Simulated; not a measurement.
## antiAuCu3-structured Ra3Ga

Method: PBEsol, scalar-relativistic; no spin polarisation; PAW, 600 eV, 6×6×6 k-mesh, Gaussian smearing of 0.05 eV; PAW files: the program's generated set soft_2.

```
CELL_PARAMETERS angstrom
5.62346 0.00000 0.00000
0.00000 5.62346 0.00000
0.00000 0.00000 5.62346
ATOMIC_POSITIONS crystal
Ra 0.00000 0.50000 0.50000
Ra 0.50000 0.50000 0.00000
Ra 0.50000 0.00000 0.50000
Ga 0.00000 0.00000 0.00000
```

The start was a prototype's sites filled with these elements, not a measured cell.

Cell and atoms are those of this level's equilibrium.

```json
{
 "Space group": "Pm-3m (No. 221)",
 "Volume": "44.46 Å³/atom",
 "Formation energy from the elements (0 K, uncorrected)": "0.08 eV/atom (unstable against the elements)",
 "Bulk modulus (Birch–Murnaghan)": "15.5 GPa"
}
```

Q: Estimate the band gap at this level of theory (PBEsol).

A: zero (metallic).

With 73 valence electrons in the calculation's cell and no magnetic order, the bands, two electrons each, can't all be full or empty: band theory demands a metal.

Scalar-relativistic only: spin–orbit splittings of the heavy atoms' levels are missing.

Cost: 5 of the runs behind this (PBEsol single point; inputs of 4 atoms) took 9.8 to 42 s of wall time each (median 11 s), on 4 threads (processor not recorded). The program was a development build.
